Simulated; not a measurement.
All-electron single point on CaCr

Structure: CaCr in a generated model structure, strained or displaced out of its symmetry, 2 atoms, 19.83 Å³ an atom.

```
CELL_PARAMETERS angstrom
3.17056 0.01821 0.00863
-1.56951 2.61558 -0.05688
0.01410 -0.09911 4.76699
ATOMIC_POSITIONS crystal
Cr 0.95348 0.96358 0.63153
Ca 0.32704 0.61394 0.16146
```

Calculated by all-electron full-potential LAPW: PBE, scalar-relativistic, point nuclei, basis target 0.025 meV an atom. Sampling: 3×3×2 (shift 0.0, 0.0, 0.5) k-points, Fermi–Dirac smearing of 0.15 eV. No spin polarisation. With so few k-points the values aren't converged over the zone. No moments are allowed, though the real material may carry them. Atoms are numbered as listed.

Problem. Predict forces, stress and pressure.

Solution. 
Forces (eV/Å): Cr1 (0.126, -0.111, 0.837); Ca2 (-0.126, 0.111, -0.837).

Pressure 1.65 GPa; stress xx yy zz yz xz xy (GPa, compression positive): -1.34 -0.73 7.03 0.74 0.34 1.63.

Cost: the PBE single point behind this (2 atoms in its input) took 18 s on one thread (processor not recorded). The command was `dft run in.yaml --backend cpu --pin off --plain --threads 1 --events-out e.ndjson --runs-dir o`. The host was shared, and the program was a development build.
